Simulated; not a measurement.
Pm:
```
CELL_PARAMETERS angstrom
      3.26214     0.00000     0.00000
      0.00000     3.26214     0.00000
      0.00000     0.00000     3.26214
ATOMIC_POSITIONS crystal
  Pm 0.00000 0.00000 0.00000
```
Starting moments (μB, in the order of the atoms Pm): 5.1.

Relaxed with r²SCAN. Special points in fractions of this cell's reciprocal vectors: Γ (0.000, 0.000, 0.000); X (0.000, 0.500, 0.000); M (0.500, 0.500, 0.000); R (0.500, 0.500, 0.500).

Q: List the band energies nearest the Fermi level at these points for r²SCAN in a plane-wave PAW code.

A: In eV from the Fermi level; about four levels below and three above (degenerate sets whole), none deeper than 8.9 eV; points with the same levels are listed once.

```csv
k,below,above
Γ ↑,-2.20 -2.20 -2.20 -2.14 -1.27 -1.27,0.33 0.33 0.33
X ↑,-2.18 -2.02 -1.53 -0.41,0.00 0.37 0.58
M ↑,-2.39 -2.26 -2.24 -2.01,0.11 0.14 0.36
R ↑,-2.23 -2.23 -2.23 -1.10 -1.10 -1.10,0.51 0.51 0.51
Γ ↓,-3.11,0.60 0.60 2.35 2.35 2.35
X ↓,–,0.13 1.28 1.53
M ↓,-1.77,2.05 2.09 2.36
R ↓,–,0.01 0.01 0.01
```

Space group Pm-3m (simple cubic). The cell is a constructed one: a structure type filled with these elements; neither database checked (COD, Materials Project) lists it. It is not the phase usual at ambient conditions (space group No. 194). Symmetry was held in the r²SCAN relaxation; its stability against distortions is not shown here. Spin order of the final state: ferromagnetic, the only order run, not a proven ground state. The cell computed holds one magnetic atom, so no antiferromagnetic order was within reach. The 4f shell is in the valence, and the state reached may lie above the lowest one. Other orbital occupations within this spin state were not tried. No Hubbard U is applied. Spin–orbit coupling is left out wherever it is not named.

Potentials: the later of the program's two PAW sets.
